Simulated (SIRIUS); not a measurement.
A self-consistent single point of C (Cmme, 8 atoms in the cell; from Materials Project mp-568286, changed as shown).

```
CELL_PARAMETERS angstrom
      2.40049     0.00000     0.00000
      0.00000     4.16315     0.00000
      0.00000     0.00000     6.89542
ATOMIC_POSITIONS crystal
  C  0.50000 0.41686 0.75572
  C  0.00000 0.08314 0.24428
  C  0.50000 0.08314 0.75572
  C  0.00000 0.41686 0.24428
  C  0.00000 0.91686 0.75572
  C  0.50000 0.58314 0.24428
  C  0.00000 0.58314 0.75572
  C  0.50000 0.91686 0.24428
```

Level of theory: LDA (PW92), PseudoDojo 0.4 standard norm-conserving LDA (tails mended) pseudopotentials (plane waves; SIRIUS 7.12.0).

SIRIUS settings:

| setting | value |
|---|---|
| parameters.ngridk | 14 8 6 |
| parameters.xc_functionals | [XC_LDA_X, XC_LDA_C_PW] |
| parameters.gk_cutoff | 9.055 1/bohr |
| parameters.pw_cutoff | 18.111 1/bohr |
| parameters.smearing | fermi_dirac |
| parameters.smearing_width | 0.00367493 Ha |
| potentials | PseudoDojo 0.4 standard norm-conserving LDA (tails mended) pseudopotentials |
| parameters.electronic_structure_method | pseudopotential |
| parameters.num_bands | 20 |
| parameters.num_mag_dims | 0 |
| parameters.num_dft_iter | 100 |
| parameters.energy_tol | 1e-07 Ha |
| parameters.density_tol | 1e-06 |
| mixer.type | anderson |
| mixer.beta | 0.5 |
| mixer.use_hartree | true |

Results:

```
Item                                                      Value
------------------------------------------------  -------------
Number of valence electrons                                  32
Number of bands                                              20
Number of k-points after the program's reduction            160
Number of plane waves (most at a k-point)                  5866
Number of SCF iterations                                     16
FFT grid                                           30 × 48 × 80
Free energy E − TS                                -1312.8152 eV
Fermi level (on the code's own zero)                    6.97 eV
Pressure                                              17.14 GPa
Largest force (vector length)                        0.127 eV/Å
```

Forces (eV/Å):
```json
[
 {"atom": "C1", "Fx": "0.000", "Fy": "-0.126", "Fz": "-0.013"},
 {"atom": "C2", "Fx": "0.000", "Fy": "0.126", "Fz": "0.013"},
 {"atom": "C3", "Fx": "0.000", "Fy": "0.126", "Fz": "-0.013"},
 {"atom": "C4", "Fx": "0.000", "Fy": "-0.126", "Fz": "0.013"},
 {"atom": "C5", "Fx": "0.000", "Fy": "-0.126", "Fz": "-0.013"},
 {"atom": "C6", "Fx": "0.000", "Fy": "0.126", "Fz": "0.013"},
 {"atom": "C7", "Fx": "0.000", "Fy": "0.126", "Fz": "-0.013"},
 {"atom": "C8", "Fx": "0.000", "Fy": "-0.126", "Fz": "0.013"}
]
```

Stress (GPa, positive for compression):
```
27.25   0.00   0.00
 0.00  24.95   0.00
 0.00   0.00  -0.79
```

For comparison: a first run was changed to give this one (lattice scaled by 0.98), and from it to this one the free energy goes up by 26.1 meV/atom, the pressure goes from -1.15 to 17.14 GPa and the largest force goes from 0.108 to 0.127 eV/Å.

The structure comes from a collection of computed structures, made at another level of theory; the collection holds predicted forms beside known ones.

Cost on one core: roughly 5 core-minutes.

“Tails mended”: in these copies of the files the far tail of each local potential was reset to the Coulomb form.
